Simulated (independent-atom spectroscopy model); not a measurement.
**Angle-resolved photoemission from 12 nm Si on Al₂O₃**

Calculated: angle-resolved photoelectron peak ratio of a uniform film on a substrate, with effective attenuation lengths from TPP-2M inelastic mean free paths (nominal band gaps) corrected for elastic scattering by the single-scattering albedo, Dirac-Hartree-Slater cross sections, magic-angle geometry in the dipole approximation. Angles are from the surface normal. Film Si (2.32 g/cm³) on Al₂O₃ (3.95 g/cm³), photon energy 5414.7 eV, peaks Si 1s (film) and Al 1s (substrate).

Attenuation lengths: 6.42 nm for the film peak in the film, 6.86 nm for the substrate peak in the film and 6.94 nm in the substrate.

The ratio is R = R∞·[1 − exp(−d/(L_f cos θ))]/exp(−d/(L_s cos θ)), with L_f and L_s the first two lengths and R∞ = 1.300 the ratio of the bulk signals, which holds the third.

```
emission angle (°)  film/substrate ratio
                 0                  6.32
                10                  6.53
                20                  7.22
                30                  8.67
                40                  11.6
                45                  14.3
                50                  18.7
                55                  26.4
```
